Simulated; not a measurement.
Starting cell, ScSi (space group Cmcm):

```yaml
crystal:
  lattice:
    - [3.90851, -9.73256, 0.00000]
    - [1.95425, 4.86628, 0.00000]
    - [0.00000, 0.00000, 3.61065]
  atoms:
    - { symbol: Sc, position: [0.06943, 0.86115, 0.75000] }
    - { symbol: Sc, position: [0.56943, 0.86115, 0.75000] }
    - { symbol: Sc, position: [0.43057, 0.13885, 0.25000] }
    - { symbol: Sc, position: [0.93057, 0.13885, 0.25000] }
    - { symbol: Si, position: [0.20913, 0.58175, 0.75000] }
    - { symbol: Si, position: [0.70913, 0.58175, 0.75000] }
    - { symbol: Si, position: [0.29087, 0.41825, 0.25000] }
    - { symbol: Si, position: [0.79087, 0.41825, 0.25000] }
```

The atoms are displaced by Q × the pattern below (from a DFPT mode at S = (0.5, 0.0, 0.0), largest move 1; Q in Å), at fixed cell. (q is in reciprocal vectors of the primitive cell; the cell shown is doubled to hold the pattern.)

```json
[
 {"atom": "Sc1", "x": "0.164", "y": "0.549", "z": "0.000"},
 {"atom": "Sc2", "x": "-0.164", "y": "-0.549", "z": "0.000"},
 {"atom": "Sc3", "x": "0.164", "y": "0.549", "z": "0.000"},
 {"atom": "Sc4", "x": "-0.164", "y": "-0.549", "z": "0.000"},
 {"atom": "Si5", "x": "-0.927", "y": "-0.376", "z": "0.000"},
 {"atom": "Si6", "x": "0.927", "y": "0.376", "z": "0.000"},
 {"atom": "Si7", "x": "-0.927", "y": "-0.376", "z": "0.000"},
 {"atom": "Si8", "x": "0.927", "y": "0.376", "z": "0.000"}
]
```

These are LDA (plane waves to 420 eV, PAW, scalar-relativistic) values and carry that method's errors. k mesh 7×13×13 (Γ-centred), Fermi-Dirac smearing 0.05 eV. E stands for the smeared free energy. With partly filled bands, energies and forces of such displacements shift with the k mesh and the smearing. ScSi is run without spin polarisation. ScSi was relaxed with its symmetry unable to fall. This structure of ScSi comes from the Materials Project and wasn't matched to a measured cell, so whether it has been observed is unchecked. ΔE is measured from the undisplaced structure. The last digit holds for this mesh only.

```csv
Q (Å),ΔE (meV/cell)
-0.180,1062.3
-0.150,withheld
-0.120,469.9
-0.090,263.9
-0.060,117.2
-0.030,29.3
0.000,0.0
0.030,29.3
0.060,117.2
0.090,263.9
0.120,469.9
0.150,withheld
0.180,1062.3
```

Problem. Fit an even polynomial form (powers 2, 4) to the given rows and predict ΔE at Q = 0.150.

Solution. Least squares on the 11 given rows: ΔE = (32510)·Q² + (8513)·Q⁴, in meV/cell with Q in Å; root-mean-square residual 0.03 meV/cell. At 0.150 the fit gives 735.8 meV/cell; the calculation gives 735.7 meV/cell, so the interpolation is off by 0.1 (+0.0 %). The quadratic term alone would give 731.5 meV/cell.

(A displaced cell: forces are minus the slopes of the energy, force constants its curvatures, and phonons follow from these.)
